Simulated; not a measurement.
NaCl (CsCl type, Pm-3m) at seven volumes, r²SCAN in a plane-wave PAW code, scaled uniformly. One row is withheld.

| V (Å³/atom) | P (GPa) | gap on the k-mesh (eV) |
|---|---|---|
| 18.854 | 3.47 | 5.30 |
| 19.476 | 2.11 | 5.16 |
| 20.097 | 0.96 | 5.03 |
| 20.719 | 0.00 | 4.91 |
| 21.341 | -0.81 | 4.80 |
| 21.962 | -1.49 | 4.70 |
| 22.584 | ? | ? |

Q: Fit the shown pressures and predict the withheld one.

A: P = (3/2)B₀(x^(7/2) − x^(5/2))[1 + (3/4)(B′ − 4)(x − 1)] with x = (V₀/V)^(2/3). Least squares on the six rows gives V₀ = 20.719 Å³/atom, B₀ = 29.4 GPa, B′ = 4.76. At V = 22.584, x = 0.9442 and P = -2.07 GPa. The run itself gave -2.07 GPa.

Q: Do the same for the gap.

A: A parabola in y = ln(V/V₀) gives E_g = 4.91 + (-3.8)y + (3)y² eV; at y = 0.0862 that is 4.61 eV. The run gave 4.61 eV.

This is a known high-pressure phase of the composition, computed here from -2.07 to 3.47 GPa, well below the pressures at which it is stable, and without thermal motion. The cell was relaxed with r²SCAN under the symmetry of its start; of distortions, only those at the zone centre were tested.

Potentials: the earlier of the program's two PAW sets. The files were generated under PBE; for other functionals the program regenerates the frozen cores, and for LDA and PBEsol the local potential too.
